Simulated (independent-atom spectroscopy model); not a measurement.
**X-ray reflectivity of CeO₂ / SiC**

Calculated: specular X-ray reflectivity by Parratt recursion with Névot-Croce roughness and Henke factors; no beam divergence or background; θ is the grazing angle of incidence, not 2θ. Photon energy 17479.3 eV; layers from the top.

| layer | density (g/cm³) | thickness (nm) | roughness of its top (nm) |
| --- | --- | --- | --- |
| CeO₂ | 7.15 | 8.94 | 0.64 |
| SiC | 3.21 | substrate | 0.94 |

(θ (°), log₁₀ R): (0.100, -0.03), (0.150, -0.25), (0.200, -0.80), (0.250, -1.85), (0.300, -2.54), (0.350, -2.37), (0.400, -2.67), (0.450, -3.31), (0.500, -3.73), (0.550, -3.65), (0.600, -3.82), (0.650, -4.24), (0.700, -4.65), (0.750, -4.76), (0.800, -4.90), (0.850, -5.19), (0.900, -5.54), (0.950, -5.78), (1.000, -5.97), (1.050, -6.22), (1.100, -6.52), (1.150, -6.81), (1.200, -7.06), (1.250, -7.33), (1.300, -7.62), (1.350, -7.92), (1.400, -8.22), (1.450, -8.52), (1.500, -8.83)

The reflectivity stays below one half from 0.2° on. Away from its ends the grid shows 2 minima deeper than 0.02 in log₁₀ R, and log₁₀ R is -8.8 at 1.5°.
